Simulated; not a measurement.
GaSb:
```
GaSb
1.0
    2.01382     1.16268     3.36254
   -2.01382     1.16268     3.36254
    0.00000    -2.32536     3.36254
Ga Sb
1 1
Cartesian
  0.00000   0.00000   0.00000
  0.00000   0.00000   5.04380
```

Relaxed with r²SCAN. Special points in fractions of this cell's reciprocal vectors: Γ (0.000, 0.000, 0.000); T (0.500, 0.500, 0.500); H2 (0.754, 0.246, 0.500); H0 (0.500, -0.246, 0.246); L (0.500, 0.000, 0.000); S0 (0.373, -0.373, 0.000); S2 (0.627, 0.000, 0.373); F (0.500, 0.000, 0.500).

Problem. List the band energies nearest the Fermi level at these points for r²SCAN in a plane-wave PAW code.

Solution. In eV from the Fermi level; about four levels below and three above (degenerate sets whole), none deeper than 8.9 eV; points with the same levels are listed once.

```csv
k,below,above
Γ,-0.15,0.19 0.19 0.35
T,-7.89,0.59 0.59 2.41 2.41
H2,-8.88 -6.11 -4.35 -4.32,2.31 3.53 7.30
L,-7.78,0.36 0.46 2.13
S0,-6.30 -4.83 -1.99 -0.68,6.01 6.44 7.67
F,-5.42 -3.99 -2.72 -2.49,3.38 9.52 9.58
```

Space group R-3m (nearly rock salt). A made-up cell: these elements were put on the sites of a structure type; neither database checked (COD, Materials Project) lists it. It is not the phase usual at ambient conditions (space group No. 216). The cell lies within 0.15 Å of space group Fm-3m (rock salt), but it is stretched along the threefold axis, and the stress left in it is close to zero. The r²SCAN relaxation kept the symmetry of its start; its stability against distortions is not shown here. Scalar-relativistic: spin–orbit coupling is off unless named, which matters more the heavier the elements.

Potentials: the later of the program's two PAW sets.
